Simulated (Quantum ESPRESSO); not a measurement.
```yaml
crystal:
  lattice:
    - [0.00000, 5.03037, 5.18281]
    - [5.03037, 0.00000, 5.18281]
    - [5.03037, 5.03037, 0.00000]
  atoms:
    - { symbol: Rb, position: [0.25000, 0.25000, 0.25000] }
    - { symbol: Rb, position: [0.75000, 0.75000, 0.75000] }
    - { symbol: Sn, position: [0.00000, 0.00000, 0.00000] }
    - { symbol: Cl, position: [0.75554, 0.24446, 0.75554] }
    - { symbol: Cl, position: [0.24446, 0.75554, 0.24446] }
    - { symbol: Cl, position: [0.75554, 0.24446, 0.24446] }
    - { symbol: Cl, position: [0.24446, 0.75554, 0.75554] }
    - { symbol: Cl, position: [0.76145, 0.76145, 0.23855] }
    - { symbol: Cl, position: [0.23855, 0.23855, 0.76145] }
```
The cell was made here from a computed Materials Project entry: strained by +2 % along the cube axis and by -1 % across it, atoms relaxed (PBE without dispersion, pw.x of a modified build of Quantum ESPRESSO, symmetry kept). The parent is Rb2SnCl6 in Fm-3m; whether this form has been observed was not checked. Stability against distortions was not tested.

A lattice sum over point charges, one formal value an element (Rb +1, Sn +4, Cl -1), with no Sternheimer factor, costs far less than a self-consistent run. Taken along the main axis of each site's self-consistent tensor, it gives:

```
site                    V along that axis, point charges (a.u.)
----------------------  ---------------------------------------
Sn (atom 3)                                               0.001
Cl1 (atoms 4, 5, 6, 7)                                    0.056
Cl2 (atoms 8, 9)                                          0.054
```

**Question.** How do the values of the PAW reconstruction of the field gradient on a scalar-relativistic PBE ground state (Quantum ESPRESSO, JTH datasets) compare?

**Answer.** 
```json
[
 {"site": "Sn", "Vzz, PAW (a.u.)": "0.118", "PAW over point charges": "–"},
 {"site": "Cl1", "Vzz, PAW (a.u.)": "1.715", "PAW over point charges": "30"},
 {"site": "Cl2", "Vzz, PAW (a.u.)": "1.647", "PAW over point charges": "30"}
]
```
  Cores are frozen. Against all-electron runs on small test molecules, this scheme's |Vzz| missed by −3 to −9 % on Cl. Sn had no test against all-electron runs. Spin–orbit coupling is left out, a limit on Sn.
